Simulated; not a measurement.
Sn(CH3)4 on a (001) slab of C (R-3m (No. 166)), a single plane, 1 a cell of 84.2 Å², relaxed and still whole (its atoms last):

```yaml
crystal:
  lattice:
    - [9.86020, 0.00000, 0.00000]
    - [-4.93010, 8.53918, 0.00000]
    - [0.00000, 0.00000, 22.63171]
  atoms:
    - { symbol: C, position: [0.41667, 0.33333, 0.35349] }
    - { symbol: C, position: [0.41668, 0.58336, 0.35431] }
    - { symbol: C, position: [0.41666, 0.83336, 0.35442] }
    - { symbol: C, position: [0.41665, 0.08336, 0.35396] }
    - { symbol: C, position: [0.66666, 0.33337, 0.35444] }
    - { symbol: C, position: [0.66665, 0.58334, 0.35441] }
    - { symbol: C, position: [0.66667, 0.83336, 0.35464] }
    - { symbol: C, position: [0.66668, 0.08336, 0.35468] }
    - { symbol: C, position: [0.91668, 0.33337, 0.35467] }
    - { symbol: C, position: [0.91671, 0.58338, 0.35441] }
    - { symbol: C, position: [0.91669, 0.83337, 0.35432] }
    - { symbol: C, position: [0.91667, 0.08337, 0.35439] }
    - { symbol: C, position: [0.16669, 0.33338, 0.35419] }
    - { symbol: C, position: [0.16668, 0.58338, 0.35433] }
    - { symbol: C, position: [0.16668, 0.83335, 0.35372] }
    - { symbol: C, position: [0.16670, 0.08337, 0.35383] }
    - { symbol: C, position: [0.33336, 0.16671, 0.35355] }
    - { symbol: C, position: [0.33337, 0.41670, 0.35387] }
    - { symbol: C, position: [0.33334, 0.66669, 0.35441] }
    - { symbol: C, position: [0.33331, 0.91668, 0.35397] }
    - { symbol: C, position: [0.58333, 0.16670, 0.35443] }
    - { symbol: C, position: [0.58330, 0.41668, 0.35406] }
    - { symbol: C, position: [0.58334, 0.66669, 0.35449] }
    - { symbol: C, position: [0.58334, 0.91669, 0.35466] }
    - { symbol: C, position: [0.83334, 0.16670, 0.35465] }
    - { symbol: C, position: [0.83334, 0.41670, 0.35464] }
    - { symbol: C, position: [0.83334, 0.66669, 0.35448] }
    - { symbol: C, position: [0.83333, 0.91669, 0.35444] }
    - { symbol: C, position: [0.08335, 0.16670, 0.35414] }
    - { symbol: C, position: [0.08335, 0.41672, 0.35449] }
    - { symbol: C, position: [0.08337, 0.66672, 0.35408] }
    - { symbol: C, position: [0.08336, 0.91668, 0.35391] }
    - { symbol: C, position: [0.92728, 0.01493, 0.52391] }
    - { symbol: Sn, position: [0.15053, 0.03163, 0.54345] }
    - { symbol: C, position: [0.15256, 0.82773, 0.50828] }
    - { symbol: C, position: [0.33874, 0.24805, 0.50710] }
    - { symbol: C, position: [0.18266, 0.03619, 0.63845] }
    - { symbol: H, position: [0.91168, 0.01573, 0.47599] }
    - { symbol: H, position: [0.92263, 0.11437, 0.54338] }
    - { symbol: H, position: [0.83116, 0.90603, 0.54207] }
    - { symbol: H, position: [0.26304, 0.86233, 0.48532] }
    - { symbol: H, position: [0.05571, 0.76533, 0.47712] }
    - { symbol: H, position: [0.13925, 0.74838, 0.54459] }
    - { symbol: H, position: [0.29309, 0.29441, 0.47338] }
    - { symbol: H, position: [0.39258, 0.33504, 0.54244] }
    - { symbol: H, position: [0.42857, 0.22842, 0.48696] }
    - { symbol: H, position: [0.17942, 0.13634, 0.65794] }
    - { symbol: H, position: [0.09003, 0.92819, 0.65855] }
    - { symbol: H, position: [0.29630, 0.04661, 0.64851] }
```

Computed with DFT PBE+D3(BJ), scalar-relativistic, plane waves, PAW. Settings: cutoff 420 eV, Γ-centred mesh 2×2×1 on the computed 49-atom cell, Gaussian smearing of 0.05 eV; no spin polarisation. The cell repeats along c with a dipole correction in the vacuum.

It binds with 0.41 eV a molecule against the clean slab and the free molecule (no zero-point or thermal terms); its shortest contact is H–C 2.83 Å. Take first-order desorption with no barrier to adsorption, no reaction on the face and an assumed prefactor of 10^13 s⁻¹.

Task: How long does a molecule stay at 400 K?

Result: τ = ν⁻¹·exp(E/k_BT) with k_BT = 0.0345 eV: E/k_BT = 11.9, so τ ≈ 1×10^-8 s. At about one hit a site a second (10⁻⁶ mbar) the coverage is near τ × 1 s⁻¹, so a layer needs roughly 7×10^1 mbar.

Task: Where does its peak lie in a desorption experiment heated at 1 K/s?

Result: The peak obeys E/(k_B·T_p²) = (ν/β)·exp(−E/k_BT_p). Solving gives T_p ≈ 151 K (E/k_BT_p = 31.5). An error of 0.1 eV in E moves it by about 37 K, and larger molecules have larger prefactors, which lowers it.

Task: Is this physisorption or chemisorption?

Result: The tightest contact, Sn–C 4.32 Å, is 2.01 times the sum of covalent radii, and deformation and lateral interaction add up to +0.02 eV; under 0.01 e cross the plane between them. This is physisorption.

Wall times, where recorded: PBE+D3(BJ) single point (3 runs, 17 to 49 atoms), 10 to 32 s each on 4 threads; PBE+D3(BJ) cell relaxation (2 atoms), 23 s on one thread; PBE+D3(BJ) relaxation (5 runs, 17 to 49 atoms), 4.2 s to 12 min each on 4 threads. They ran on various AMD EPYC, Arm Neoverse and Intel Xeon processors. Launch command of the longest: `dft run input.yaml --threads 4 --pin off --max-ram 10240MiB --backend cpu --events-out ev --progress --plain --runs-dir out`. The times give a sense of scale, and aren't a controlled comparison. The hosts were shared, so the times are rough. The program was a development build.
